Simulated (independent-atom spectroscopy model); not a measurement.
**Electron backscattering and penetration of Ba₂FeP₄HO₁₄**

Material: Ba₂FeP₄HO₁₄, density 3.715 g/cm³ (from a DFT-relaxed cell). Monte Carlo simulation with 6000 electron tracks, free-atom Dirac elastic cross sections and the Joy-Luo stopping power; no straggling, secondaries or channelling.

Beam tilt 0° from the normal.

| beam (keV) | backscatter coefficient | mean exit energy / beam energy | depth holding 99 % of tracks (nm) | median deposition depth (nm) | radius holding 90 % of exits (nm) |
| --- | --- | --- | --- | --- | --- |
| 2 | 0.24 | 0.67 | 63 | 21 | 30 |
| 15 | 0.25 | 0.66 | 1500 | 490 | 860 |
| 25 | 0.25 | 0.67 | 3500 | 1200 | 2000 |

Run: 1.1 s of CPU time on 1 thread of Intel(R) Xeon(R) Processor @ 2.60GHz (shared host), peak memory 0.87 GiB.
